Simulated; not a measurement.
K2PdF6:
```
K2PdF6
1.0
    5.72173     0.00000     0.00000
   -2.86086     4.95516     0.00000
    0.00000     0.00000     4.67340
K Pd F
2 1 6
Direct
  0.33333   0.66667   0.72171
  0.66667   0.33333   0.27829
  0.00000   0.00000   0.00000
  0.83778   0.16222   0.77645
  0.16222   0.83778   0.22355
  0.83778   0.67557   0.77645
  0.16222   0.32443   0.22355
  0.32443   0.16222   0.77645
  0.67557   0.83778   0.22355
```

Relaxed with PBEsol. Special points in fractions of this cell's reciprocal vectors: Γ (0.000, 0.000, 0.000); M (0.500, 0.000, 0.000); K (0.333, 0.333, 0.000); A (0.000, 0.000, 0.500); L (0.500, 0.000, 0.500); H (0.333, 0.333, 0.500).

Question: List the band energies nearest the valence-band maximum at these points for PBEsol with spin–orbit coupling (plane waves, PAW).

Answer: In eV from the valence-band maximum; about four levels below and three above (degenerate sets whole), none deeper than 8.9 eV; points with the same levels are listed once.

```csv
k,below,above
Γ,-0.33 -0.33 -0.18 -0.18,2.46 2.46 2.48 2.48
M,-0.25 -0.25 -0.03 -0.03,2.13 2.13 2.47 2.47
K,-0.21 -0.21 -0.06 -0.06,2.27 2.27 2.29 2.29
A,-0.41 -0.41 -0.19 -0.19,2.43 2.43 2.44 2.44
L,-0.23 -0.23 0.00 0.00,2.10 2.10 2.43 2.43
H,-0.28 -0.28 0.00 0.00,2.25 2.25 2.25 2.25
```

Space group P-3m1. The first step of the workflow began from a Materials Project structure, measured or hypothetical; the Crystallography Open Database files this formula in space group No. 164, but the cells were not matched. Its standing as an ambient phase is unchecked. Symmetry was held in the PBEsol relaxation; whether a distortion lowers the energy is not shown. The run is not spin-polarised.

Potentials: the later of the program's two PAW sets.
